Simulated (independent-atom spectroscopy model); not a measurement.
Simulated ion backscattering from a thin film (Rutherford cross sections with L'Ecuyer screening, mean atomic weights, no energy loss or resonances); ideal resolution, and atoms about as light as the ion give no peak. Conditions: 2 MeV ⁴He ions, scattering angle 120°.

Task: Which composition gives this spectrum?

```
energy (keV)  relative intensity
        1300                 5.8
        1786                63.0
        1836               100.0
```

In this model the signal per atom, relative to the largest, is 0.0575 for the peak at 1300, 0.630 for the peak at 1786, 1.00 for the peak at 1836.

A. Ce₂Si₆Pd₂₁
B. CeSiPd
C. Ce₃Si₆Pd₂₀
D. CeSi₂Pd₂

Result: B. Assignments: 1300 Si, 1786 Pd, 1836 Ce. Intensity over signal per atom gives Si 5.8/0.0575 ≈ 100, Pd 63.0/0.630 ≈ 100, Ce 100.0/1.00 ≈ 100, in the ratio 1 : 1 : 1.
